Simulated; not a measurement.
BP:
Space group Fm-3m (No. 225); a = 4.289 Å, b = 4.289 Å, c = 4.289 Å, α = 90.00°, β = 90.00°, γ = 90.00°

| atom | site | symmetry | x | y | z |
|---|---|---|---|---|---|
| P | 4a | m-3m | 0.0000 | 0.0000 | 0.0000 |
| B | 4b | m-3m | 0.5000 | 0.5000 | 0.5000 |
(The calculation used a cell of 2 atoms; values per cell refer to that cell.)

Relaxed with PBEsol.

Decompose the optical modes at the zone centre into irreducible representations, and say which are infrared and Raman allowed.

Point group m-3m: Γ_opt = T1u. Infrared: T1u. Raman: none.

Assign frequencies (DFPT, PBEsol (plane waves, PAW)).

T1u 53 cm⁻¹.

The start of the workflow was typed in or built on a structure type; neither database checked (COD, Materials Project) lists it. It is not the phase usual at ambient conditions (space group No. 216). Symmetry was held in the PBEsol relaxation; of distortions, only those at the zone centre were tested. Its formation energy is positive at this level, so the cell may be metastable or incomplete. As this level gives no gap, phonon frequencies hold no LO–TO term and depend on the k-mesh and smearing (Fermi–Dirac, 0.1 eV here).

Potentials: the earlier of the program's two PAW sets. The files were generated under PBE; for other functionals the program regenerates the frozen cores, and for LDA and PBEsol the local potential too.
